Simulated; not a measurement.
**Settings compared: LiNO3**

The input file (plane waves):

```yaml
crystal:
  lattice:
    - [1.90251726, -4.35505782, -0.0022033]
    - [0.01756139, 2.61599735, -3.99635341]
    - [5.78489008, 0.02053844, -0.01233706]
  atoms:
    - { symbol: Li, position: [0.041797, 0.049651, 0.986722] }
    - { symbol: Li, position: [0.006505, 0.533159, 0.485635] }
    - { symbol: "N", position: [0.51713, 0.806795, 0.736232] }
    - { symbol: "N", position: [0.561611, 0.319071, 0.239459] }
    - { symbol: O, position: [0.993572, 0.782659, 0.728722] }
    - { symbol: O, position: [0.474694, 0.182872, 0.746642] }
    - { symbol: O, position: [0.977891, 0.276979, 0.774169] }
    - { symbol: O, position: [0.053219, 0.223277, 0.245051] }
    - { symbol: O, position: [0.496595, 0.759682, 0.243387] }
    - { symbol: O, position: [0.98946, 0.74925, 0.282628] }
kpoints:
  mp_grid: { grid: [5, 5, 4], shift: [0.0, 0.5, 0.5] }
magnetization:
  spin_polarized: false
scf:
  occupations: { method: fermi_dirac, width: 0.0125 }
hamiltonian:
  pseudopotentials: { kind: paw }
  xc: r2scan
basis:
  ecutwfc: 500
output:
  forces: true
  stress: true
  eigenvalues: true
  write_density: true
  write_potential: true
  elf: true
  volumetric_format: npy
```

Run with:

```bash
dft run input.yaml --threads 1 --pin off --max-ram 2560MiB --backend cpu --events-out ev --progress --plain --runs-dir out
```

Origin of the cell: a known structure type with other elements, at an estimated volume, so it need not be a known compound.

Output of this run (shortened):

```
Pseudopotentials: kind: paw
Pseudopotential: Li, paw, valence charge 3, recommended cutoff 500 eV (meta_gga), Li.paw
Pseudopotential: N, paw, valence charge 5, recommended cutoff 500 eV (meta_gga), N.paw
Pseudopotential: O, paw, valence charge 6, recommended cutoff 500 eV (meta_gga), O.paw
Functional definition: r2SCAN
  exchange = r2scan_x(k0 = k0, k1 = k1, a1 = a1)
  correlation = r2scan_c
Crystal: 10 atoms, lattice volume = 100.809 Å³
Basis set: ecut = 500 eV, 2567 PW (Γ), exchange–correlation on 144×144×180 points (64 copies of the dense FFT grid, shifted against one another)
Bands: 36, of which v1, the nominal top of the filled ones, is band 26 counted from 1 (25 counted from 0)
Symmetry: 1 space group operations
[… 10 lines left out …]
Initial density: superposition of atomic densities (neutral atoms: chi_scale 0, normalization atom), corrected by the library's trained network
Functional: x = r2scan, c = r2scan; τ floored in thin density (d = 2e-4 eV/Å³)
SCF iter   1: F=—  HF=-4557.849807 eV  Δρ=3.39e-2  dr2=1.34e0  dr2_τ=3.13e-1
SCF iter   2: F=—  HF=-4558.354681 eV  Δρ=8.34e-2  dr2=8.91e0  dr2_τ=9.11e-1  defer=100  recentre
SCF iter   3: F=—  HF=-4557.881618 eV  Δρ=1.74e-2  dr2=2.37e-1  dr2_τ=7.09e-3  defer=100
SCF iter   4: F=—  HF=-4557.890490 eV  Δρ=2.18e-2  dr2=6.07e-1  dr2_τ=5.53e-2  defer=100  recentre
SCF iter   5: F=—  HF=-4557.869149 eV  Δρ=1.10e-2  dr2=3.53e-2  dr2_τ=3.23e-3  defer=100
[… 10 lines left out …]
SCF iter  16: F=—  HF=-4557.864735 eV  Δρ=5.71e-5  dr2=3.68e-6  dr2_τ=3.51e-7  defer=100  recentre
SCF iter  17: F=—  HF=-4557.864734 eV  Δρ=2.74e-5  dr2=5.33e-7  dr2_τ=5.44e-8  defer=100
SCF iter  18: F=—  HF=-4557.864735 eV  Δρ=2.19e-5  dr2=6.63e-7  dr2_τ=6.17e-8  defer=100
SCF iter  19: F=—  HF=-4557.864734 eV  Δρ=1.20e-5  dr2=1.78e-7  dr2_τ=2.02e-8  defer=100
SCF iter  20: F=-4557.864734 eV  HF=-4557.864734 eV  Δρ=4.72e-6  dr2=2.06e-8  dr2_τ=1.35e-9
SCF 1 converged in 20 iterations: F = -4557.864734 eV  dr2 = 2.06e-8
SCF converged after 20 iterations
Free energy (F): -4557.864734 eV
Harris-Foulkes:  -4557.864734 eV  (|F-HF|=3.39e-9)
Internal energy: -4557.858941 eV  (E = F + TS)
E sigma→0 (E₀):  -4557.861838 eV
Entropy (-TS):   -0.005793 eV (-0.579 meV/atom)
Fermi energy:    1.407314 eV
--- Per-component energies (eV) ---
  E_band       = -430.936472
  E_kinetic    = 1280.257342
  E_local      = -2580.625579  (includes V_loc(G=0)·N_el)
  E_nonlocal   = 317.190220
  E_hartree    = 782.875576
  E_xc         = -552.953895
  E_vxc        = -798.742301  (∫ρ·V_xc dr)
  E_paw        = -1243.162330  (= ΣΔE_a)
  E_vpaw       = -268.888722  (= ΣTr[D̂ρ^β])
  E_aug_tail   = 0.005220  (compensation charges beyond the density's cutoff)
  E_vtau       = 54.115341  (kinetic-family band-sum trace: ∫τ·v_τ [+ j·A + Jᵃ·Aᵃ] dr)
  E_ewald      = -2561.194721
  E_core_change = -0.250775  (= ΣΔE_core)
  E_smearing   = -0.005793  (= −TS)
  Σ components = -4557.864734   (vs F -4557.864734, Δ=0.00e0)
--- Forces (eV/Å), atoms counted from 1 ---
  atom   1  Li    -0.173993     0.769346     1.375216
[… 4 lines left out …]
  atom   6  O     -0.980714    -3.834931     4.068997
  atom   7  O     -0.559802     1.134146    -0.557236
  atom   8  O      2.212683    -1.642739     0.362496
  atom   9  O     -0.370829    -0.187875     0.876055
  atom  10  O     -3.414417     1.541513    -0.756885
  max |Σ_I F_I| component: 5.47e-5 eV/Å
--- Stress (GPa, compression-positive) ---
        4.509801       9.361139       9.604696
        9.361121     -18.953979       6.753619
        9.604703       6.753646     -27.478439
  P = ⅓ Tr σ = -13.9742 GPa (-139.742 kbar)
```

The same input was run again with these changes:

1. `kpoints.mp_grid.grid` [5, 5, 4] → [6, 6, 5]; `basis.xc_grid` default → 2
2. `scf.occupations.method` fermi_dirac → methfessel_paxton; `scf.occupations.width` 0.0125 → 0.1
3. `kpoints.mp_grid.shift` [0.0, 0.5, 0.5] → [0.5, 0.5, 0.5]; `accuracy` default → high
4. `scf.initial_density.chi_scale` default → 0.0; `hamiltonian.dispersion` default → d3bjatm

| run | end | SCF iterations | P (GPa) | max force component (eV/Å) | moment (μB) | ΔE(σ→0) (meV/atom) |
| --- | --- | --- | --- | --- | --- | --- |
| base | converged | 20 | -13.97 | 4.069 | – | 0 |
| 1 | converged | 20 | -13.98 | 4.049 | – | -0.04 |
| 2 | converged | 20 | -13.98 | 4.078 | – | -0.05 |
| 3 | converged | 27 | -14.01 | 4.067 | – | -1.73 |
| 4 | converged | 23 | -14.55 | 4.065 | – | – |

Energies are compared only where functional, datasets, charge and starting cell are the same.

Caveats of the base run: no spin, though holes on the anions or broken bonds may carry moments; the k mesh is coarse if the cell is a metal.

Time of the base run: 69 s on 1 thread of Arm Neoverse V2, on a shared host, peak memory 0.6 GiB, from the program's own first density.
